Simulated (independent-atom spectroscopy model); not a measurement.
**Photoelectron survey of Sc₄Co₇Ge₆**

Material: Sc₄Co₇Ge₆, density 7.045 g/cm³ (from a DFT-relaxed cell). Simulated survey. Each area is atoms × Dirac-Hartree-Slater cross section × dipole angular factor (unpolarised light) × TPP-2M mean free path, with flat transmission and tabulated elemental binding energies, so there are no chemical shifts. The TPP-2M gap parameter is set to 0, which shortens the paths if the solid is an insulator. Listed are full shells bound by more than 14 eV, with kinetic energy above 150 eV and area above 1 % of the strongest (a doublet is listed only if both partners pass the cuts on binding and kinetic energy, and then whole if its stronger partner passes 1 %); Auger lines and the 2s levels of N, O and F are left out, and shallow levels are bands in real solids.

Conditions: photon energy 1486.7 eV, 60° between source and analyser.

```
binding energy (eV)  assignment  relative intensity
               28.3       Sc 3p                 5.1
               29.2    Ge 3d5/2                 9.8
               29.8    Ge 3d3/2                 6.7
               51.1       Sc 3s                 3.3
               58.9    Co 3p3/2                17.4
               59.9    Co 3p1/2                 9.0
              101.0       Co 3s                11.3
              120.8    Ge 3p3/2                27.5
              124.9    Ge 3p1/2                14.2
              180.1       Ge 3s                14.0
              398.7    Sc 2p3/2                26.3
              403.6    Sc 2p1/2                13.5
              498.0       Sc 2s                18.1
              778.1    Co 2p3/2               100.0
              793.2    Co 2p1/2                50.9
              925.1       Co 2s                35.1
             1217.0    Ge 2p3/2                87.5
             1248.1    Ge 2p1/2                42.0
```

Task: How do the shares of the listed intensity compare with the atomic fractions?

Result: Co: 45.5 % of the intensity, 41.2 % of the atoms; Ge: 41.0 % of the intensity, 35.3 % of the atoms; Sc: 13.5 % of the intensity, 23.5 % of the atoms. Subshell cross sections and mean free paths differ from peak to peak.
